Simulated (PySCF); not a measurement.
**Data sheet of F2Sc (SMILES [F][Sc][F], multiplicity 2)**

**Molecular properties.** Dipole moment: 3.11 D (B3LYP/def2-TZVPD, PySCF) [1]. Dipole moment: 2.96 D (PBE/def2-TZVPD, PySCF) [2]. Dipole moment: 3.44 D (r2SCAN/def2-TZVPD, PySCF) [2]. Dipole moment: 3.26 D (r2SCAN/def2-TZVPD, PySCF) [1]. Mean static polarisability: 81.5 bohr³ (B3LYP/def2-TZVPD, PySCF) [1]. Mean static polarisability: 90.7 bohr³ (PBE/def2-TZVPD, PySCF) [2]. Mean static polarisability: 92.0 bohr³ (r2SCAN/def2-TZVPD, PySCF) [1]. Mean static polarisability: 91.8 bohr³ (r2SCAN/def2-TZVPD, PySCF) [2].

[1] gas phase, geometry PBE0-D3(BJ)/def2-TZVP. [2] gas phase, geometry PBE-D3(BJ)/def2-TZVP.

Each value carries the errors of the level beside it; levels differ from row to row.
